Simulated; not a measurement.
Sr₃AsN:
```
CELL_PARAMETERS angstrom
      5.11310     0.00000     0.00000
      0.00000     5.11310     0.00000
      0.00000     0.00000     5.11310
ATOMIC_POSITIONS crystal
  Sr 0.00000 0.50000 0.50000
  Sr 0.50000 0.00000 0.50000
  Sr 0.50000 0.50000 0.00000
  As 0.00000 0.00000 0.00000
  N  0.50000 0.50000 0.50000
```

Relaxed with PBE. Special points in fractions of this cell's reciprocal vectors: Γ (0.000, 0.000, 0.000); X (0.000, 0.500, 0.000); M (0.500, 0.500, 0.000); R (0.500, 0.500, 0.500).

Q: List the band energies nearest the valence-band maximum at these points for PBE in a plane-wave PAW code.

A: In eV from the valence-band maximum; about four levels below and three above (degenerate sets whole), none deeper than 8.9 eV; points with the same levels are listed once.

```csv
k,below,above
Γ,-0.90 -0.90 -0.90 0.00 0.00 0.00,0.45 0.50 0.50
X,-1.23 -1.23 -0.53 -0.53,1.77 1.81 2.06
M,-1.49 -1.49 -1.47 -0.82,2.53 3.13 3.13
R,-2.42 -2.42 -2.42 -1.43 -1.43 -1.43,2.14 2.14 2.14
```

Space group Pm-3m (anti-perovskite). The first step of the workflow began from a Materials Project structure, measured or hypothetical; the Crystallography Open Database copy checked does not list it. Its standing as an ambient phase is unchecked. The PBE relaxation kept the symmetry of its start; whether a distortion lowers the energy is not shown. Scalar-relativistic: spin–orbit coupling is off unless named, which matters more the heavier the elements.

Potentials: the later of the program's two PAW sets.
